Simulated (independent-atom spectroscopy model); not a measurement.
## Simulated characterisation of LaOs₂

Density 14.901 g/cm³ (from a cell in the Crystallography Open Database); formula mass 519 g/mol; mass fractions La 26.8 %, Os 73.2 %.

**X-ray fluorescence.** Calculated with the Sherman equation for a thick sample under monochromatic light: primary fluorescence only, ideal detector. Only a fixed set of main lines is modelled (Kα, Kβ; from Sc Lℓ, Lη, Lα, Lβ1-4,6,15, Lγ1-3; from Gd Mα and Mβ, which are rough), and Siegbahn partners within 80 eV are merged at their weighted mean. Lines under 1 keV or 0.3 % are left out.

Conditions: 8.048 keV photons, incidence 45°, take-off 45° from the surface.

| energy (keV) | assignment | relative intensity | depth (μm) |
| --- | --- | --- | --- |
| 1.909 | Os Mα1,2 | 15.9 | 0.27 |
| 1.977 | Os Mβ | 4.7 | 0.24 |
| 4.121 | La Lℓ | 3.1 | 0.46 |
| 4.529 | La Lη | 1.4 | 0.55 |
| 4.649 | La Lα1,2 | 100.0 | 0.57 |
| 5.042 | La Lβ1 | 62.8 | 0.66 |
| 5.062 | La Lβ4 | 7.8 | 0.66 |
| 5.143 | La Lβ3 | 12.2 | 0.68 |
| 5.212 | La Lβ6 | 1.1 | 0.70 |
| 5.384 | La Lβ2,15 | 21.0 | 0.74 |
| 5.792 | La Lγ1 | 11.4 | 0.72 |
| 6.069 | La Lγ2,3 | 5.0 | 0.72 |

The depth is the 1/e sampling depth of each line in this geometry.

**Electron mean free paths.** Calculated: TPP-2M for λ, Dirac partial waves of free atoms for elastic scattering, and the effective attenuation length L = λ(1 − 0.738 ω), ω being the single-scattering albedo. The TPP-2M gap parameter is set to 0, which shortens the paths if the solid is an insulator. Both formulas are extrapolated above 2 keV.

TPP-2M valence count per formula unit: 25; free-electron plasmon energy 24.4 eV.

```
energy (eV)  inelastic λ (nm)  elastic (nm)  transport (nm)  albedo  attenuation length (nm)
        151             0.493         0.210            1.26   0.281                    0.391
        215             0.569         0.256            1.44   0.283                    0.450
        300             0.676         0.313            1.50   0.310                    0.522
       1000              1.50         0.593            2.86   0.343                     1.12
       2000              2.53         0.842            5.88   0.301                     1.97
       5000              5.25          1.39            18.8   0.219                     4.40
       8000              7.73          1.82            36.3   0.175                     6.73
      10000              9.32          2.08            49.7   0.158                     8.23
```

**X-ray optical constants.** Computed refractive index n = 1 − δ + iβ (Henke tables, independent atoms, no near-edge structure). The attenuation length counts photoabsorption alone, and no critical angle is given where β exceeds 0.3 δ.

| hν (eV) | δ | β | attenuation length (μm) | critical angle (°) |
| --- | --- | --- | --- | --- |
| 91.84 | 4.838e-02 | 2.424e-02 | 0.0443 | – |
| 156 | 3.182e-02 | 1.580e-02 | 0.0400 | – |
| 392.4 | 5.841e-03 | 4.557e-03 | 0.0552 | – |
| 427 | 5.259e-03 | 3.866e-03 | 0.0598 | – |
| 820 | 1.711e-03 | 9.187e-04 | 0.131 | – |
| 929.7 | 1.658e-03 | 9.749e-04 | 0.109 | – |
| 1740 | 5.372e-04 | 1.637e-04 | 0.346 | – |
| 2984.3 | 2.417e-04 | 8.580e-05 | 0.385 | – |
| 4170 | 1.328e-04 | 2.815e-05 | 0.840 | 0.934 |
| 6403.8 | 5.664e-05 | 9.371e-06 | 1.64 | 0.610 |

The total electron density is 3.61 per Å³.
